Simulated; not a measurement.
This input for FrBr in the zincblende structure was spoiled on purpose:

```yaml
crystal:
  lattice:
    - [0.0, 4.0850047563, 4.0850047563]
    - [4.0850047563, 0.0, 4.0850047563]
    - [4.0850047563, 4.0850047563, 0.0]
  atoms:
    - { symbol: Fr, position: [0.0, 0.0, 0.0] }
    - { symbol: Br, position: [0.25, 0.25, 0.25] }
basis:
  ecutwfc: "20 eV"
  ecutrho_ratio: 5
kpoints:
  mp_grid: { grid: [6, 6, 6] }
hamiltonian:
  xc: pbesol
scf:
  occupations: { method: gaussian, width: 0.05 }
  max_iter: 50
output:
  forces: true
  stress: true
```

Launched as:
```sh
dft run input.yaml --threads 4 --pin off --max-ram 4096MiB --backend cpu --events-out ev --progress --plain --runs-dir out
```

Question: What is wrong with it?

Answer: A cutoff far too low. Against the sound input: basis.ecutwfc: 600 → "20 eV" (the cap on iterations is only a precaution).

What the program printed:

```
Warning: basis.ecutwfc = 20 eV is below the records' recommended 480 eV, and the density's cutoff is lower with it unless basis.ecutrho_ratio is high enough to keep the records' density cutoff: compare with a run at a higher cutoff
Warning: basis.ecutrho_ratio = 5 (ecutrho = 100 eV) is below the records' recommended 2400 eV
```

```
SCF iter   1: F=—  HF=-16547.170288 eV  |F-HF|=—  |Δ(HF+E_count)|=         —  Δρ=6.64e-1  dr2=1.09e3  ethr=3.10e-3  ⟨swp⟩=1.0  Hψ=434  notcnv=0
SCF iter   2: F=—  HF=-15668.615378 eV  |F-HF|=—  |Δ(HF+E_count)|=    8.79e2  Δρ=1.01e-1  dr2=5.11e1  ethr=3.10e-3  ⟨swp⟩=2.7  Hψ=697  notcnv=0  defer=1
SCF iter   3: F=—  HF=-15631.037272 eV  |F-HF|=—  |Δ(HF+E_count)|=    3.76e1  Δρ=3.70e-2  dr2=7.09e0  ethr=3.10e-3  ⟨swp⟩=1.9  Hψ=503  notcnv=0  defer=1
SCF iter   4: F=—  HF=-15627.250608 eV  |F-HF|=—  |Δ(HF+E_count)|=    3.79e0  Δρ=1.62e-2  dr2=1.10e0  ethr=3.10e-3  ⟨swp⟩=1.8  Hψ=460  notcnv=0  defer=1
SCF iter   5: F=—  HF=-15627.156881 eV  |F-HF|=—  |Δ(HF+E_count)|=   9.37e-2  Δρ=2.16e-3  dr2=2.17e-2  ethr=3.10e-3  ⟨swp⟩=1.9  Hψ=388  notcnv=0  defer=1
SCF iter   6: F=—  HF=-15627.143143 eV  |F-HF|=—  |Δ(HF+E_count)|=   1.37e-2  Δρ=7.98e-4  dr2=1.53e-3  ethr=8.34e-5  ⟨swp⟩=2.2  Hψ=466  notcnv=0  defer=1
SCF iter   7: F=—  HF=-15627.142566 eV  |F-HF|=—  |Δ(HF+E_count)|=   5.77e-4  Δρ=1.28e-4  dr2=5.72e-5  ethr=5.87e-6  ⟨swp⟩=2.1  Hψ=372  notcnv=0  defer=1
SCF iter   8: F=—  HF=-15632.876933 eV  |F-HF|=—  |Δ(HF+E_count)|=    5.73e0  Δρ=2.02e-4  dr2=1.89e-4  ethr=2.20e-7  ⟨swp⟩=3.6  Hψ=648  notcnv=0  defer=4
SCF iter   9: F=—  HF=-15632.876908 eV  |F-HF|=—  |Δ(HF+E_count)|=   2.48e-5  Δρ=1.63e-4  dr2=1.28e-4  ethr=2.20e-7  ⟨swp⟩=1.0  Hψ=275  notcnv=0  defer=2
SCF iter  10: F=—  HF=-15632.876874 eV  |F-HF|=—  |Δ(HF+E_count)|=   3.42e-5  Δρ=8.56e-5  dr2=3.71e-5  ethr=2.20e-7  ⟨swp⟩=1.8  Hψ=290  notcnv=0  defer=2
SCF iter  11: F=—  HF=-15632.876859 eV  |F-HF|=—  |Δ(HF+E_count)|=   1.49e-5  Δρ=5.53e-6  dr2=1.76e-7  ethr=1.43e-7  ⟨swp⟩=2.0  Hψ=319  notcnv=0  defer=2
SCF iter  12: F=-15632.876859 eV  HF=-15632.876859 eV  |F-HF|=7.53e-10  |Δ(HF+E_count)|=   7.77e-8  Δρ=4.66e-7  dr2=1.21e-9  ethr=5.24e-10  ⟨swp⟩=3.7  Hψ=754  notcnv=0
```

```
SCF 1 converged in 12 iterations: F = -15632.876859 eV  dr2 = 1.21e-9
SCF converged after 12 iterations
Free energy (F): -15632.876859 eV
E sigma→0 (E₀):  -15632.875024 eV
Entropy (-TS):   -0.003669 eV (-1.835 meV/atom)
Fermi energy:    13.515687 eV
--- Forces (eV/Å), atoms counted from 1 ---
  atom   1  Fr     0.00000000     0.00000000     0.00000000
  atom   2  Br     0.00000000     0.00000000     0.00000000
--- Stress (GPa, compression-positive) ---
     -555.689851       0.000000       0.000000
        0.000000    -555.689851       0.000000
        0.000000       0.000000    -555.689851
  P = ⅓ Tr σ = -555.6899 GPa (-5556.899 kbar)
```

The run converged all the same; its pressure of -556 GPa shows the fault against the sound run's. Its energy lies 825777 meV/atom from the sound one. It took roughly 1 core-seconds on a shared host. The run before the change (PBEsol, 600 eV, 6×6×6 mesh) gave:

```tsv
run	P (GPa)	gap on the mesh (eV)	cell moment (μB)	largest force component (eV/Å)
sound	0.0	3.74	–	0.000
spoiled	-555.7	metal	–	0.000
```

The structure was built from a prototype; whether the compound forms in it isn't claimed.

Of that run: Kohn–Sham gaps of semilocal functionals lie under measured ones, often by a third or more. The program warned that the potential is rough where the density is thin (voids or gaps), so long spacings are poorly fixed.
